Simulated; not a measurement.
Input:

Input:
```yaml
crystal:
  lattice:
    - [2.0748138585, 1.1978943398, 6.8310015155]
    - [-2.0748138585, 1.1978943398, 6.8310015155]
    - [0.0, -2.3957886795, 6.8310015155]
  atoms:
    - { symbol: Zn, position: [0.5011302363, 0.5011302363, 0.5011302363] }
    - { symbol: Hg, position: [0.9972639672, 0.9972639672, 0.9972639672] }
    - { symbol: Se, position: [0.8691372356, 0.8691372356, 0.8691372356] }
    - { symbol: Se, position: [0.3824545609, 0.3824545609, 0.3824545609] }
kpoints:
  mp_grid: { grid: [12, 12, 12] }
basis: { xc_grid: 2 }
hamiltonian:
  xc: pbesol
  pseudopotentials: { kind: paw }
scf:
  occupations: { method: gaussian, width: 0.05 }
relax:
  f_tol: 0.002
  max_steps: 60
  cell: { stress_tol: 0.008 }
output: { eigenvalues: true }
```

Output (shortened):

```
basis.fft_grid_basis auto: the FFT boxes are laid along the combinations [[1, 0, -1], [0, 1, -1], [0, 0, 1]] of the cell's own vectors, 4.150, 4.150 and 7.239 …
Pseudopotential: Zn, paw, valence charge 12
Pseudopotential: Hg, paw, valence charge 20
Pseudopotential: Se, paw, valence charge 16
Functional definition: PBEsol
Crystal: 4 atoms, lattice volume = 101.867 Å³
Basis set: ecut = 420 eV, 1943 PW (Γ), FFT grids on a1−a3, a2−a3, a3, exchange–correlation on 60×60×100 points (8 copies of the dense FFT grid, shifted against one another)
Bands: 39, of which v1, the nominal top of the filled ones, is band 32 counted from 1 (31 counted from 0)
Symmetry: 6 space group operations
Space group: R3m (ITA 160), of the structure as read, at distance tolerance 4.7e-5 Å
k-points: 189 of 1728 (time reversal used)
SCF iter   1: F=—  HF=-27798.967574 eV  |F-HF|=—  |Δ(HF+E_count)|=         —  Δρ=3.47e-3  dr2=1.65e-2  ethr=1.77e-3  ⟨swp⟩=6.4  Hψ=28106  notcnv=0  defer=12
preconditioner: auto → Resta (q_TF=auto, 2.525 Å⁻¹)
SCF iter   2: F=—  HF=-27798.964248 eV  |F-HF|=—  |Δ(HF+E_count)|=   3.33e-3  Δρ=1.52e-3  dr2=3.93e-3  ethr=2.58e-5  ⟨swp⟩=2.1  Hψ=12822  notcnv=0  defer=246
SCF iter   3: F=—  HF=-27798.963778 eV  |F-HF|=—  |Δ(HF+E_count)|=   4.70e-4  Δρ=9.30e-4  dr2=8.78e-4  ethr=6.15e-6  ⟨swp⟩=2.0  Hψ=10021  notcnv=0  defer=246
SCF iter   4: F=—  HF=-27798.963708 eV  |F-HF|=—  |Δ(HF+E_count)|=   6.95e-5  Δρ=3.75e-4  dr2=1.46e-4  ethr=1.37e-6  ⟨swp⟩=2.0  Hψ=10047  notcnv=0  defer=246
SCF iter   5: F=—  HF=-27798.963777 eV  |F-HF|=—  |Δ(HF+E_count)|=   6.87e-5  Δρ=1.56e-4  dr2=3.59e-5  ethr=2.28e-7  ⟨swp⟩=2.0  Hψ=10360  notcnv=0  defer=246
SCF iter   6: F=—  HF=-27798.963815 eV  |F-HF|=—  |Δ(HF+E_count)|=   3.80e-5  Δρ=4.49e-5  dr2=1.93e-6  ethr=5.61e-8  ⟨swp⟩=2.0  Hψ=10325  notcnv=0  defer=246
SCF iter   7: F=—  HF=-27798.963818 eV  |F-HF|=—  |Δ(HF+E_count)|=   2.91e-6  Δρ=1.41e-5  dr2=2.05e-7  ethr=3.02e-9  ⟨swp⟩=2.0  Hψ=11356  notcnv=0  defer=246
SCF iter   8: F=-27798.963818 eV  HF=-27798.963818 eV  |F-HF|=1.73e-8  |Δ(HF+E_count)|=   3.08e-7  Δρ=4.14e-6  dr2=2.37e-8  ethr=1.56e-10  ⟨swp⟩=8.9  Hψ=33489  notcnv=0
SCF 1 converged in 8 iterations: F = -27798.963818 eV  dr2 = 2.37e-8
relax step   1: F+E_penalty+E_count = -27798.96381809 eV  Δ(F+E_penalty+E_count) = +0.000e0 eV  max|allowed force component| = 1.132e-2 eV/Å  Δτ_max = 0.0000 Å  P = -0.031 GPa  Ω = 101.867 Å³  (8 SCF iters, dr2 threshold 1.00e-7 eV, accepted)
Crystal: 4 atoms, lattice volume = 101.803 Å³
iter 1 solved again at ethr=1.03e-8 eV; its pass at ethr=3.10e-3 eV (dr2=6.57e-6 eV) is discarded
SCF iter   1: F=—  HF=-27798.963864 eV  |F-HF|=—  |Δ(HF+E_count)|=         —  Δρ=1.08e-4  dr2=7.36e-6  ethr=1.03e-8  ⟨swp⟩=2.3  Hψ=32383  notcnv=0
preconditioner: auto → Resta (q_TF=auto, 2.525 Å⁻¹)
SCF iter   2: F=—  HF=-27798.963857 eV  |F-HF|=—  |Δ(HF+E_count)|=   7.21e-6  Δρ=5.39e-5  dr2=1.65e-6  ethr=1.03e-8  ⟨swp⟩=2.6  Hψ=11063  notcnv=0
SCF iter   3: F=—  HF=-27798.963856 eV  |F-HF|=—  |Δ(HF+E_count)|=   4.55e-7  Δρ=8.58e-6  dr2=9.94e-8  ethr=2.58e-9  ⟨swp⟩=2.0  Hψ=12664  notcnv=0
SCF iter   4: F=—  HF=-27798.963856 eV  |F-HF|=—  |Δ(HF+E_count)|=   2.96e-9  Δρ=5.61e-6  dr2=2.93e-8  ethr=1.55e-10  ⟨swp⟩=2.0  Hψ=12664  notcnv=0
SCF iter   5: F=-27798.963856 eV  HF=-27798.963856 eV  |F-HF|=7.15e-9  |Δ(HF+E_count)|=   6.90e-9  Δρ=2.85e-6  dr2=6.38e-9  ethr=1.25e-11  ⟨swp⟩=3.0  Hψ=29158  notcnv=0
SCF 2 converged in 5 iterations: F = -27798.963856 eV  dr2 = 6.38e-9
relax step   2: F+E_penalty+E_count = -27798.96385618 eV  Δ(F+E_penalty+E_count) = -3.809e-5 eV  max|allowed force component| = 5.909e-3 eV/Å  Δτ_max = 0.0017 Å  P = +0.002 GPa  Ω = 101.803 Å³  energy of the carried Pulay correction = +1.506e-5 eV  (5 SCF …
Crystal: 4 atoms, lattice volume = 101.801 Å³
iter 1 solved again at ethr=4.77e-9 eV; its pass at ethr=3.10e-3 eV (dr2=3.05e-6 eV) is discarded
SCF iter   1: F=—  HF=-27798.963866 eV  |F-HF|=—  |Δ(HF+E_count)|=         —  Δρ=6.20e-5  dr2=3.19e-6  ethr=4.77e-9  ⟨swp⟩=2.9  Hψ=31873  notcnv=0
preconditioner: auto → Resta (q_TF=auto, 2.525 Å⁻¹)
SCF iter   2: F=—  HF=-27798.963860 eV  |F-HF|=—  |Δ(HF+E_count)|=   6.17e-6  Δρ=2.92e-5  dr2=6.22e-7  ethr=4.77e-9  ⟨swp⟩=2.1  Hψ=8297  notcnv=0
SCF iter   3: F=—  HF=-27798.963860 eV  |F-HF|=—  |Δ(HF+E_count)|=   1.74e-7  Δρ=8.57e-6  dr2=6.24e-8  ethr=9.72e-10  ⟨swp⟩=2.0  Hψ=11719  notcnv=0
SCF iter   4: F=—  HF=-27798.963860 eV  |F-HF|=—  |Δ(HF+E_count)|=   9.07e-9  Δρ=4.57e-6  dr2=1.91e-8  ethr=9.75e-11  ⟨swp⟩=2.0  Hψ=10396  notcnv=0
SCF iter   5: F=—  HF=-27798.963860 eV  |F-HF|=—  |Δ(HF+E_count)|=   4.18e-9  Δρ=1.62e-6  dr2=3.76e-9  ethr=2.99e-11  ⟨swp⟩=2.0  Hψ=10038  notcnv=0
SCF iter   6: F=-27798.963860 eV  HF=-27798.963860 eV  |F-HF|=1.46e-11  |Δ(HF+E_count)|=  1.09e-10  Δρ=5.86e-7  dr2=5.64e-10  ethr=3.41e-12  ⟨swp⟩=4.0  Hψ=25514  notcnv=0
SCF 3 converged in 6 iterations: F = -27798.963860 eV  dr2 = 5.64e-10
relax step   3: F+E_penalty+E_count = -27798.96385989 eV  Δ(F+E_penalty+E_count) = -3.711e-6 eV  max|allowed force component| = 1.601e-3 eV/Å  Δτ_max = 0.0010 Å  P = -0.001 GPa  Ω = 101.801 Å³  energy of the carried Pulay correction = +1.541e-5 eV  (6 SCF …
Crystal: 4 atoms, lattice volume = 101.801 Å³
iter 1 solved again at ethr=1.31e-7 eV; its pass at ethr=3.10e-3 eV (dr2=8.37e-5 eV) is discarded
SCF iter   1: F=—  HF=-27798.963851 eV  |F-HF|=—  |Δ(HF+E_count)|=         —  Δρ=1.60e-6  dr2=9.43e-10  ethr=1.31e-7  ⟨swp⟩=3.0  Hψ=46605  notcnv=0
preconditioner: auto → Resta (q_TF=auto, 2.525 Å⁻¹)
SCF iter   2: F=—  HF=-27798.963845 eV  |F-HF|=—  |Δ(HF+E_count)|=   5.19e-6  Δρ=1.23e-6  dr2=7.43e-10  ethr=1.47e-12  ⟨swp⟩=3.5  Hψ=19771  notcnv=0
SCF iter   3: F=—  HF=-27798.963845 eV  |F-HF|=—  |Δ(HF+E_count)|=  1.38e-10  Δρ=4.70e-7  dr2=1.67e-10  ethr=1.16e-12  ⟨swp⟩=2.0  Hψ=9415  notcnv=0
SCF iter   4: F=—  HF=-27798.963845 eV  |F-HF|=—  |Δ(HF+E_count)|=  8.00e-11  Δρ=1.30e-7  dr2=3.40e-11  ethr=1.00e-12  ⟨swp⟩=2.2  Hψ=8487  notcnv=0
SCF iter   5: F=—  HF=-27798.963845 eV  |F-HF|=—  |Δ(HF+E_count)|=  7.28e-12  Δρ=8.71e-8  dr2=1.10e-11  ethr=1.00e-12  ⟨swp⟩=1.0  Hψ=7371  notcnv=0
SCF iter   6: F=—  HF=-27798.963845 eV  |F-HF|=—  |Δ(HF+E_count)|=  3.64e-12  Δρ=2.45e-8  dr2=1.18e-12  ethr=1.00e-12  ⟨swp⟩=1.0  Hψ=7371  notcnv=0
SCF iter   7: F=-27798.963845 eV  HF=-27798.963845 eV  |F-HF|=3.64e-12  |Δ(HF+E_count)|=    0.00e0  Δρ=9.43e-9  dr2=7.88e-14  ethr=1.00e-12  ⟨swp⟩=4.9  Hψ=27458  notcnv=0
SCF 4 converged in 7 iterations: F = -27798.963845 eV  dr2 = 7.88e-14
relax step   4: F+E_penalty+E_count = -27798.96384535 eV  Δ(F+E_penalty+E_count) = +1.454e-5 eV  max|allowed force component| = 1.602e-3 eV/Å  Δτ_max = 0.0000 Å  P = -0.001 GPa  Ω = 101.801 Å³  stress off target by 4.32e-3 GPa  SCF on the basis re-selected at …
basis re-selected at this cell: Δ(F+E_penalty+E_count) = +1.454e-5 eV, ΔP = +0.000 GPa vs the last step
the relaxation is at rest under the 6 symmetry operations that the run kept from its start: a minimum is not shown …
SCF converged after 7 iterations
Stability not checked: this state was not tested for a lower state beside it, because too few of the mixer's solves of this state at the end of the SCF gave a …
Free energy (F): -27798.963845 eV
Harris-Foulkes:  -27798.963845 eV  (|F-HF|=3.64e-12)
Internal energy: -27798.963778 eV  (E = F + TS)
E sigma→0 (E₀):  -27798.963811 eV
Entropy (-TS):   -0.000068 eV (-0.017 meV/atom)
Fermi energy:    7.975813 eV
--- Per-component energies (eV) ---
  E_band       = -1262.983310
  E_kinetic    = 971.497212
  E_local      = -10202.891858  (includes V_loc(G=0)·N_el)
  E_nonlocal   = -492.609589
  E_hartree    = 4687.359826
  E_xc         = -560.331268
  E_vxc        = -509.184245  (∫ρ·V_xc dr)
  E_paw        = -15327.766962  (= ΣΔE_a)
  E_vpaw       = -404.513844  (= ΣTr[D̂ρ^β])
  E_aug_tail   = -0.000632  (compensation charges beyond the density's cutoff)
  E_ewald      = -6877.363413
  E_core_change = 3.142907  (= ΣΔE_core)
  E_smearing   = -0.000068  (= −TS)
  E_closure    = 0.000000  (closes the sum)
  Σ components = -27798.963845   (vs F -27798.963845, Δ=0.00e0)
  [band-id]    e_kinetic+e_local+e_nonlocal+2·e_hartree+e_vxc+e_vpaw+e_augmentation_tail = -1262.983305   (vs E_band -1262.983310, Δ=5.21e-6)
--- Forces (eV/Å), atoms counted from 1 ---
  atom   1  Zn     0.00000000     0.00000000    -0.00104007
  atom   2  Hg     0.00000000     0.00000000     0.00036475
  atom   3  Se     0.00000000     0.00000000     0.00160170
  atom   4  Se     0.00000000     0.00000000    -0.00092640
  max |Σ_I F_I| component: 1.45e-8 eV/Å
--- Stress (GPa, compression-positive) ---
        0.000657       0.000000       0.000000
        0.000000       0.000657       0.000000
        0.000000       0.000000      -0.004318
  P = ⅓ Tr σ = -0.0010 GPa (-0.010 kbar)
--- Band table (eV; the first three rows and the last of 189) ---
  k-point 0: bands = ["-106.4768", "-54.9025", "-54.8838", "-54.8838", "-39.5869", "-39.5784", "-39.5784", "-39.5628", "-39.5628", "-39.3529", "-39.3502", "-39.3502", "-39.3455", "-39.3455", "-5.5953", "-4.9214", "0.8811", "0.9305", "0.9305", "1.0578", …
  k-point 1: bands = ["-106.4768", "-54.9025", "-54.8838", "-54.8838", "-39.5869", "-39.5784", "-39.5784", "-39.5628", "-39.5628", "-39.3529", "-39.3502", "-39.3502", "-39.3455", "-39.3455", "-5.5609", "-4.9062", "0.8898", "0.9336", "0.9420", "1.0611", …
  k-point 2: bands = ["-106.4768", "-54.9025", "-54.8840", "-54.8838", "-39.5868", "-39.5784", "-39.5784", "-39.5628", "-39.5628", "-39.3529", "-39.3503", "-39.3502", "-39.3455", "-39.3455", "-5.4627", "-4.8661", "0.9036", "0.9574", "0.9730", "1.0701", …
  k-point 188: bands = ["-106.4768", "-54.9025", "-54.8838", "-54.8838", "-39.5869", "-39.5784", "-39.5784", "-39.5628", "-39.5628", "-39.3529", "-39.3502", "-39.3502", "-39.3455", "-39.3455", "-5.3743", "-5.1804", "0.9178", "0.9916", "0.9916", "1.0181", …
--- Relaxed structure (3 steps of the walk, 3 accepted, 1 SCFs on fresh bases) ---
  F+E_penalty+E_count = -27798.96384535 eV   max|allowed force component| = 1.602e-3 eV/Å   (the final SCF, on the basis selected at the relaxed cell)
  cell:  # Å, volume = 101.8011 Å³
    - [2.0737318598405783, 1.1972696475227345, 6.833709006637639]
    - [-2.0737318598405783, 1.1972696475227345, 6.833709006637639]
    - [0.0, -2.3945392949954485, 6.833709006646402]
  atoms:
    - { symbol: Zn, position: [0.5011179580356115, 0.5011179580356115, 0.5011179580356115] }
    - { symbol: Hg, position: [0.9971483433367551, 0.9971483433367551, 0.9971483433367552] }
    - { symbol: Se, position: [0.8691917310668077, 0.8691917310668077, 0.8691917310668076] }
    - { symbol: Se, position: [0.38252796756082524, 0.38252796756082524, 0.38252796756082524] }
```

Cost: about 6 core-minutes (a rough figure) on shared cores.

The first step of the workflow began from a Materials Project structure, measured or hypothetical; the Crystallography Open Database copy checked does not list it. Its standing as an ambient phase is unchecked. The cell was relaxed with PBEsol under the symmetry of its start; its stability against distortions is not shown here. Scalar-relativistic: spin–orbit coupling is off unless named, which matters more the heavier the elements.

Potentials: the later of the program's two PAW sets.

The program is a plane-wave DFT code.
